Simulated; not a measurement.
BiRh: stiffness from a series of strains

```yaml
crystal:
  lattice:
    - [4.09400, 0.00000, 0.00000]
    - [-2.04700, 3.54551, 0.00000]
    - [0.00000, 0.00000, 5.66300]
  atoms:
    - { symbol: Bi, position: [0.33333, 0.66667, 0.25000] }
    - { symbol: Bi, position: [0.66667, 0.33333, 0.75000] }
    - { symbol: Rh, position: [0.00000, 0.00000, 0.00000] }
    - { symbol: Rh, position: [0.00000, 0.00000, 0.50000] }
```

Atoms are numbered in the order listed.

The cell comes from COD entry 9008914, which wasn't checked; take it as a given geometry.

Spin–orbit coupling is left out, though it moves levels of the heavy atoms by tenths of an eV or more.

All numbers below come from DFT, LDA, all-electron LAPW, scalar-relativistic.

Settings: a Γ-centred 12×12×7 k mesh, Fermi–Dirac smearing of 0.03 eV, basis error target 1 meV/atom, no spin polarisation.

The strain is applied along the Cartesian axes of the cell as listed (the other components stay zero). Fractional coordinates are held (clamped ions).

σ is the change of stress from the unstrained cell, whose pressure is -2.70 GPa (positive in compression); in σ tension is positive, so slopes are stress–strain coefficients at that pressure. In a metal the k mesh adds noise.

Only quantities that a quadratic follows smoothly over the whole series are listed; rougher ones are left out.

| εzz | σzz (GPa) | σxx (GPa) |
| --- | --- | --- |
| -0.0200 | -4.67 | -1.97 |
| 0.0000 | 0.00 | 0.00 |
| 0.0100 | 2.05 | 0.90 |
| 0.0200 | 3.92 | 1.75 |

(1) Fit the series and read off the stiffness at zero strain.

(2) One run, at εzz = -0.0100, is withheld. Predict its row.

Answers

(1) Least-squares fits y = p0 + p1 x + p2 x² to the rows give σzz (GPa): p1 = 215, p2 = -930; σxx (GPa): p1 = 93, p2 = -270. So C33 = 215 GPa and C13 = 93 GPa, for these axes.

(2) The fits give -2.24, -0.96; the run gave -2.24, -0.95.

Time and hardware: 5 timed runs behind this (inputs of 4 atoms) needed 60 s to 4.3 min of wall time each (median 63 s), on one thread of Arm Neoverse V2 or Intel Xeon 6975P-C (Granite Rapids). Launch command: `dft run input.yaml --threads 1 --pin off --max-ram 4096MiB --backend cpu --events-out ev --progress --plain --runs-dir out`. The hosts were shared with other jobs. The program was a development build.
